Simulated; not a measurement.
**A family in space group P6_3mc**

These are results of DFT, PBE, all-electron LAPW, scalar-relativistic, not measurements.

All cells have space group P6_3mc and are held fixed (conventional cell and sites). Prototypes and MP cells are computed structures that needn't be known or stable phases of these compounds. Gaps are the smallest over the k mesh and a high-symmetry path; Bader charges come from PAW runs of the same cells. Open d or f shells run without spin or U come out metallic where the real compound may not be. Semilocal functionals give too small gaps and can close them; gaps under 0.4 eV may also close off the mesh.

No spin–orbit coupling, which matters for the heavy atoms here.

NbSb: a = 3.18 Å, b = 3.18 Å, c = 10.13 Å, α = 90.00°, β = 90.00°, γ = 120.00°; Nb 2b (0.333 0.667 0.049), Sb 2b (0.333 0.667 0.327); 8×8×5 mesh, smearing 0.05 eV, wurtzite type, relaxed by us
BiSb: a = 5.36 Å, b = 5.36 Å, c = 6.87 Å, α = 90.00°, β = 90.00°, γ = 120.00°; Sb 2b (0.333 0.667 0.971), Bi 2b (0.333 0.667 0.405); 9×9×5 mesh, smearing 0.08 eV, wurtzite type, relaxed by us
InSb: a = 4.68 Å, b = 4.68 Å, c = 7.70 Å, α = 90.00°, β = 90.00°, γ = 120.00°; In 2b (0.333 0.667 0.001), Sb 2b (0.333 0.667 0.375); 8×8×5 mesh, smearing 0.08 eV, wurtzite type, relaxed by us
GaSb: a = 4.38 Å, b = 4.38 Å, c = 7.22 Å, α = 90.00°, β = 90.00°, γ = 120.00°; Ga 2b (0.333 0.667 0.001), Sb 2b (0.333 0.667 0.375); 10×10×5 mesh, smearing 0.05 eV, wurtzite type, relaxed by us

```csv
compound,P (GPa),gap (eV),Bader charges (e)
NbSb,0.0,none,"Nb +0.41, Sb -0.41"
BiSb,0.0,none,"Sb -0.22, Bi +0.22"
GaSb,0.0,none,"Ga +0.33, Sb -0.33"
```

Q: Predict the row of InSb (its pressure aside) (no spin polarisation).

A: Gap (eV): none, Bader charges (e): In +0.47, Sb -0.47.

Time and hardware: 8 timed runs behind this (inputs of 4 atoms) took 21 s to 4.7 min of wall time each (median 76 s), on one thread of Arm Neoverse V1 (where recorded). Some hosts were shared with other jobs. The program was a development build.
